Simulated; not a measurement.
Data:

Y$_{5}$Si$_{3}$:
```cif
data_Si6Y10
_chemical_formula_sum 'Y10 Si6'
_space_group_name_H-M_alt 'P63/mcm'
_space_group_IT_number 193
_space_group_name_Hall '-P 6c 2'
_cell_length_a 8.45100
_cell_length_b 8.45100
_cell_length_c 6.38075
_cell_angle_alpha 90.000
_cell_angle_beta 90.000
_cell_angle_gamma 120.000
loop_
_atom_site_label
_atom_site_type_symbol
_atom_site_symmetry_multiplicity
_atom_site_Wyckoff_symbol
_atom_site_fract_x
_atom_site_fract_y
_atom_site_fract_z
_atom_site_occupancy
Y1 Y 6 g 0.24352 0.24352 0.75000 1
Y2 Y 4 d 0.33333 0.66667 0.00000 1
Si1 Si 6 g 0.39441 0.39441 0.25000 1
```

This is the PBE-relaxed structure.

### Question
All from PBE in a plane-wave PAW code, unless another level is named. Give the electronic character.

### Answer
metallic (no gap).

### Question
And the formation energy from the elements (no fitted shifts)?

### Answer
-0.73 eV/atom.

### Question
Predict the density of states at the Fermi level.

### Answer
0.57 states/eV per atom (mean over ±0.08 eV).

Space group P6_3/mcm. The workflow started from a Materials Project entry (that database holds measured and hypothetical structures alike); the Crystallography Open Database copy checked does not list it. Whether it is the stable phase at ambient conditions was not checked. The cell was relaxed with PBE under the symmetry of its start; whether a distortion lowers the energy is not shown. The run is not spin-polarised. The references are the lowest solids computed at this level, not always the standard phases. Spin–orbit coupling is left out wherever it is not named.

Potentials: the earlier of the program's two PAW sets.
